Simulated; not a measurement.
## How far is this Cd₃TeS₂ from the hull?

All numbers below come from DFT PBE, scalar-relativistic, plane waves, PAW. Settings: cutoff 420 eV, Γ-centred meshes spaced at most about 0.3 Å⁻¹, and about 0.25 Å⁻¹ or finer for metals (2π included), Gaussian smearing. No spin polarisation.

Formation energies are uncorrected and refer to the elements' standard structures at the same level.

These are static total energies at zero pressure. Spin–orbit coupling, which can matter for Te, is left out. The reference forms of S and Te are held partly by dispersion forces, which this level lacks.

The competitors are the elements and 6 reference phases of this chemical system (from databases or known types: Cd2S, Cd2TeS, CdS, CdS2, CdTe, CdTe2), relaxed at the same level; other known phases may be missing.

The candidate was reached from: Li3HoSb2 type (P-3m1).

```
Cd Te S
1.0
     4.00951    0.00000    0.00000
    -2.00476    3.47234    0.00000
     0.00000    0.00000   10.03396
Cd Te S
3 1 2
Cartesian
  2.0048 1.1574 1.9391
  0.0000 2.3149 8.0949
  0.0000 0.0000 5.0170
  0.0000 0.0000 0.0000
  2.0048 1.1574 6.5707
  0.0000 2.3149 3.4633
```

The lowest competing mixture at this composition:

```
phase       space group  source  share of atoms  ΔE_f (eV/atom)
  CdS  P6_3mc (No. 186)     COD          0.6667          -0.660
 CdTe   F-43m (No. 216)     COD          0.3333          -0.464
```

Q: What are the hull's energy here, the candidate's formation energy and its margin?

A: The hull lies at -0.595 eV/atom, the weighted sum of the last column. The candidate has -0.407 eV/atom, which is 188 meV/atom above it. The candidate matches no cell in the subsets of the Crystallography Open Database and the Materials Project at hand. It is metastable at best. Whether it is a true minimum wasn't tested by phonons.
